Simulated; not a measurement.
**Substitutions in Li3Sb**

Level of theory: DFT LDA, scalar-relativistic, plane waves, PAW. (420 eV cutoff, 8×8×8 k-mesh, Gaussian smearing of 0.02 eV, no spin polarisation)

Starting point, cell and atoms relaxed:

```cif
data_structure
_symmetry_space_group_name_H-M 'Fm-3m'
_symmetry_Int_Tables_number 225
_cell_length_a 6.3807
_cell_length_b 6.3807
_cell_length_c 6.3807
_cell_angle_alpha 90.000
_cell_angle_beta 90.000
_cell_angle_gamma 90.000
_cell_volume 259.78
loop_
_atom_site_label
_atom_site_type_symbol
_atom_site_symmetry_multiplicity
_atom_site_Wyckoff_symbol
_atom_site_fract_x
_atom_site_fract_y
_atom_site_fract_z
_atom_site_occupancy
Li1 Li 4 b 0.50000 0.00000 0.00000 1
Li2 Li 8 c 0.25000 0.75000 0.75000 1
Sb1 Sb 4 a 0.00000 0.00000 0.00000 1
```

Each substitution replaces an element on all its sites; cell and atoms are then relaxed within the symmetry of the start. The crystals needn't be the stable forms of their compositions. Mesh and smearing follow each crystal's size and gap, and all runs are without spin polarisation. Gaps are Kohn–Sham gaps over the whole zone.

A cell with an odd number of electrons and no spin polarisation is a metal by construction and may be lower with spin. Spin-orbit coupling is left out, which matters for the bands and energies of heavy elements.

Problem. Rank these by volume per atom, smallest first.
A. Li3Sb (the start)
B. Li3P (Sb→P)
C. Cs3Sb (Li→Cs)
D. Be3Sb (Li→Be)

Solution. B (12.20 Å³), D (12.99 Å³), A (16.24 Å³), C (42.87 Å³).

Problem. Rank them by gap, widest first.
A. Cs3Sb (Li→Cs)
B. Li3Sb (the start)
C. Li3P (Sb→P)
D. Be3Sb (Li→Be)

Solution. C (1.53 eV), A (0.89 eV), B (0.77 eV), D (metal).

Time and hardware: 6 of the runs behind this (inputs of 4 atoms) needed 1.9 to 11 s of wall time each (median 5.3 s), on one thread of Arm Neoverse V1 or virtual AMD Turin (Zen 5). Launch command: `dft run input.yaml --threads 1 --pin off --max-ram 2560MiB --backend cpu --events-out ev --progress --plain --runs-dir out`. The hosts were shared, and the program was a development build.
